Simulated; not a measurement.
Al$_{2}$Au (fluorite or antifluorite type), relaxed with LDA (plane waves, PAW): a = 5.956 Å, b = 5.956 Å, c = 5.956 Å, α = 90.00°, β = 90.00°, γ = 90.00°.

| Item | Result |
|---|---|
| ΔH_f (eV/atom) | -0.50 |
| B₀ by P(V) fit (GPa) | 121 |
| K_Hill (GPa) | 121 |
| G_Hill (GPa) | 42.9 |
| highest Γ mode, no LO–TO term (cm⁻¹) | 268 |
| Θ_D (K) | 300 |

Question: The same phase is relaxed and computed with PBEsol in the same code. What are the cell and these values now?

Answer: a = 6.002 Å, b = 6.002 Å, c = 6.002 Å, α = 90.00°, β = 90.00°, γ = 90.00°.

* **ΔH_f (eV/atom)**: -0.45
* **B₀ by P(V) fit (GPa)**: 115
* **K_Hill (GPa)**: 115
* **G_Hill (GPa)**: 41.0
* **highest Γ mode, no LO–TO term (cm⁻¹)**: 263
* **Θ_D (K)**: 294

All cells were relaxed under the symmetry of their starts (and spin orders); stability against distortions was not tested throughout. Spin–orbit coupling is left out wherever it is not named.

Potentials: the earlier of the program's two PAW sets. The files were generated under PBE; for other functionals the program regenerates the frozen cores, and for LDA and PBEsol the local potential too.

The program is a plane-wave DFT code.

Formation energies count from the lowest solids of the elements computed at the same level, not from gases.
